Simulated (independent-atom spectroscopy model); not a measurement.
## YbAsO₄: ion backscattering

Material: YbAsO₄, density 6.83 g/cm³ (from a cell in the Crystallography Open Database). Calculated for a thin film: kinematic factor at the mean atomic weight, Rutherford cross section in the laboratory frame with L'Ecuyer screening, area = atoms × cross section. Energy loss, isotope splitting and nuclear resonances are left out, resolution is ideal, and atoms about as light as the ion give no peak.

Input settings:

```yaml
task: "rbs"
elements: ["Yb", "As", "O"]
counts: [1, 1, 4]
density: 6.83   # g/cm^3
ion: "He"
ion_energy: 2.0   # MeV
scattering_angle: 170   # deg
```

Conditions: 2 MeV ⁴He ions, scattering angle 170°.

| energy (keV) | assignment | relative intensity | kinematic factor | cross section (b/sr) |
| --- | --- | --- | --- | --- |
| 725 | O | 4.7 | 0.3625 | 0.0741 |
| 1617 | As | 22.3 | 0.8087 | 1.42 |
| 1825 | Yb | 100.0 | 0.9123 | 6.35 |

Question: How do the shares of the listed intensity compare with the atomic fractions?

Answer: Yb: 78.7 % of the intensity, 16.7 % of the atoms; As: 17.6 % of the intensity, 16.7 % of the atoms; O: 3.7 % of the intensity, 66.7 % of the atoms. The Rutherford cross section grows roughly as Z².
